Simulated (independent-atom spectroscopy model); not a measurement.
## X-ray reflectivity of TaN / GaN / MoS₂ / Al₂O₃

Calculated: specular X-ray reflectivity by Parratt recursion with Névot-Croce roughness and Henke factors; no beam divergence or background; θ is the grazing angle of incidence, not 2θ. Photon energy 8047.8 eV; layers from the top.

```csv
layer,density (g/cm³),thickness (nm),roughness of its top (nm)
TaN,13,40.1,0.85
GaN,5.51,6.91,0.53
MoS₂,4.76,10.8,0.53
Al₂O₃,3.95,substrate,0.98
```

(θ (°), log₁₀ R): (0.070, -0.01), (0.090, -0.01), (0.110, -0.02), (0.130, -0.02), (0.150, -0.02), (0.170, -0.03), (0.190, -0.03), (0.210, -0.04), (0.230, -0.04), (0.250, -0.04), (0.270, -0.05), (0.290, -0.06), (0.310, -0.06), (0.330, -0.07), (0.350, -0.08), (0.370, -0.09), (0.390, -0.11), (0.410, -0.14), (0.430, -0.18), (0.450, -0.28), (0.470, -0.51), (0.490, -0.69), (0.510, -0.98), (0.530, -0.96), (0.550, -1.19), (0.570, -1.48), (0.590, -1.29), (0.610, -1.42), (0.630, -1.88), (0.650, -1.78), (0.670, -1.61), (0.690, -1.80), (0.710, -2.27), (0.730, -2.19), (0.750, -1.93), (0.770, -2.01), (0.790, -2.46), (0.810, -2.73), (0.830, -2.30), (0.850, -2.23)

The reflectivity stays below one half from 0.47° on. Away from its ends the grid shows 5 minima deeper than 0.02 in log₁₀ R, and log₁₀ R is -2.2 at 0.85°. Above the critical angle this step would barely resolve the fastest fringes.
